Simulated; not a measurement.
Gd:
```xyz
2
Lattice="3.6402 0.0000 0.0000 -1.8201 3.1525 0.0000 0.0000 0.0000 5.9079" Properties=species:S:1:pos:R:3 pbc="T T T"
Gd     0.0000     2.1017     4.4309
Gd     1.8201     1.0508     1.4770
```
Starting moments (μB, in the order of the atoms Gd Gd): 7.9 7.9.

Relaxed with plane-wave PAW r²SCAN. Indices refer to the conventional cell of P6_3/mmc, a = b = 3.6402 Å, c = 5.9079 Å, α = β = 90.00°, γ = 120.00°.

### Question
Simulate the powder diffraction pattern (Co Kα, λ = 1.79026 Å; lines above 1 %) up to 2θ = 90°.

### Answer
Simulated powder pattern, Co Kα, λ = 1.79026 Å (kinematic, ideal powder, no thermal factors, no anomalous dispersion; the 30 strongest lines at most, above 1 %, up to 2θ = 90°):

| 2θ (°) | d (Å) | I/Imax (%) | hkl |
|---|---|---|---|
| 32.99 | 3.153 | 23 | (1 0 -1 0) |
| 35.28 | 2.954 | 26 | (0002) |
| 37.55 | 2.781 | 100 | (1 0 -1 1) |
| 49.07 | 2.156 | 16 | (1 0 -1 2) |
| 58.92 | 1.820 | 19 | (1 1 -2 0) |
| 64.81 | 1.670 | 21 | (1 0 -1 3) |
| 69.20 | 1.576 | 2.9 | (2 0 -2 0) |
| 70.57 | 1.550 | 22 | (1 1 -2 2) |
| 71.99 | 1.523 | 16 | (2 0 -2 1) |
| 74.61 | 1.477 | 3.2 | (0004) |
| 80.13 | 1.391 | 4.0 | (2 0 -2 2) |
| 84.02 | 1.337 | 3.6 | (1 0 -1 4) |

The r²SCAN relaxation kept the symmetry of its start. Magnetic state: ferromagnetic, chosen from 3 collinear starts compared on coarse meshes (ties went to the first, and starts can fall back to one state), not a proven ground state. Textbook magnetic order: ferromagnetic. Caveat: open 4f shells can settle in a state that is not the lowest. Other orbital occupations within this spin state were not tried. No Hubbard U is applied. Axis ratios of metals converge slowly with the k-mesh, so a and c are less sure than the volume. Spin–orbit coupling is left out wherever it is not named.

Potentials: the later of the program's two PAW sets.
